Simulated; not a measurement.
Task: Each is relaxed and computed with PBEsol in a plane-wave PAW code. Which alone has a direct gap?
A) SrTiO3, cubic perovskite
B) NiO, nearly rock salt
C) WO3, ReO3 type
D) CaTiO3, Pnma (Ca on 4c, Ti on 4b, O on 4c, O on 8d)

Result: D, CaTiO3, Pnma (Ca on 4c, Ti on 4b, O on 4c, O on 8d). CaTiO3: gap 2.43 eV (direct); SrTiO3: gap 1.86 eV (indirect); NiO: gap 0.73 eV (indirect); WO3: gap 0.59 eV (indirect). Spin orders computed, not proven ground states: NiO, nearly rock salt antiferromagnetic. Standing as an ambient phase not checked: CaTiO3, Pnma (Ca on 4c, Ti on 4b, O on 4c, O on 8d); WO3, ReO3 type. Unstable at this level: SrTiO3, cubic perovskite; WO3, ReO3 type. All cells were relaxed under the symmetry of their starts (and spin orders); stability against distortions was not tested throughout. Rows with no word on spin ran without spin polarisation. No Hubbard U is applied. Scalar-relativistic: spin–orbit coupling is off unless named, which matters more the heavier the elements.

Potentials: the earlier of the program's two PAW sets. The files were generated under PBE; for other functionals the program regenerates the frozen cores, and for LDA and PBEsol the local potential too.
